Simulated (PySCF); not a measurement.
# What different calculations give for CH3FO2Si2 (SMILES O=C1O[Si@H](F)[SiH2]1)

**Molecular properties.** Dipole moment: 4.06 D (CAM-B3LYP/def2-TZVP, PySCF) [1]. Dipole moment: 3.40 D (PBE/def2-TZVP, PySCF) [1]. Highest occupied level: -9.11 eV (CAM-B3LYP/def2-TZVP, PySCF) [1]. Highest occupied level: -6.40 eV (PBE/def2-TZVP, PySCF) [1]. Mean static polarisability: 65.6 bohr³ (CAM-B3LYP/def2-TZVP, PySCF) [1]. Mean static polarisability: 70.1 bohr³ (PBE/def2-TZVP, PySCF) [1]. Orbital gap: 8.82 eV (CAM-B3LYP/def2-TZVP, PySCF) [1]. Orbital gap: 3.98 eV (PBE/def2-TZVP, PySCF) [1].

[1] gas phase, geometry PBE0-D3(BJ)/def2-SVP.

Each value carries the errors of the level beside it; levels differ from row to row.
